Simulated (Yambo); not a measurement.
Input:

```
GaAlN2
1.0
    3.16238     0.00000     0.00000
   -1.58119     2.73870     0.00000
    0.00000     0.00000     5.12372
N Al Ga
2 1 1
Direct
  0.66667   0.33333   0.11253
  0.00000   0.00000   0.62715
  0.00000   0.00000   0.99951
  0.66667   0.33333   0.49720
```

Workflow: PBE (stringent potentials; pw.x of Quantum ESPRESSO, ONCV potentials, no spin-orbit coupling), then G0W0 in Yambo (6×6×2 Γ-centred k mesh, bands 5 to 196 and a 15 Ry block in the screening, 196 bands in G with the Bruneval-Gonze terminator, plasmon pole fitted at 27.2 eV).

**Question.** Give the PBE and G0W0 gaps between the band edges found on this mesh, and say where the edges lie.

**Answer.** Edges: Γ → Γ. PBE: 2.79 eV; G0W0: 3.96 eV. Convergence of the G0W0 settings was not tested. Spin-orbit splittings are left out.

Geometry strained from the cell relaxed with PBEsol, atoms relaxed again.

The structure is a Materials Project entry; no match was found in the copy of COD used, and its stability was not checked.
